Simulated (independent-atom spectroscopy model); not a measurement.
# X-ray reflectivity of TiSi₂ / SrTiO₃

Calculated: specular X-ray reflectivity by Parratt recursion with Névot-Croce roughness and Henke factors; no beam divergence or background; θ is the grazing angle of incidence, not 2θ. Photon energy 10000 eV; layers from the top.

```
 layer  density (g/cm³)  thickness (nm)  roughness of its top (nm)
 TiSi₂             3.67            1.88                       0.63
SrTiO₃             5.12       substrate                       0.13
```

(θ (°), log₁₀ R): (0.100, -0.01), (0.150, -0.02), (0.200, -0.04), (0.250, -0.17), (0.300, -1.12), (0.350, -1.60), (0.400, -1.96), (0.450, -2.28), (0.500, -2.56), (0.550, -2.83), (0.600, -3.09), (0.650, -3.34), (0.700, -3.59), (0.750, -3.84), (0.800, -4.10), (0.850, -4.35), (0.900, -4.61), (0.950, -4.84), (1.000, -5.03), (1.050, -5.15), (1.100, -5.20), (1.150, -5.20), (1.200, -5.19), (1.250, -5.18), (1.300, -5.17), (1.350, -5.18), (1.400, -5.20), (1.450, -5.23), (1.500, -5.26), (1.550, -5.30), (1.600, -5.35), (1.650, -5.41), (1.700, -5.47), (1.750, -5.54), (1.800, -5.61), (1.850, -5.68), (1.900, -5.76), (1.950, -5.84), (2.000, -5.92), (2.050, -6.00), (2.100, -6.08), (2.150, -6.16), (2.200, -6.24), (2.250, -6.31), (2.300, -6.38), (2.350, -6.45), (2.400, -6.51), (2.450, -6.56), (2.500, -6.61), (2.550, -6.66)

The reflectivity stays below one half from 0.3° on. Away from its ends the grid shows 1 minimum deeper than 0.02 in log₁₀ R, and log₁₀ R is -6.7 at 2.55°.
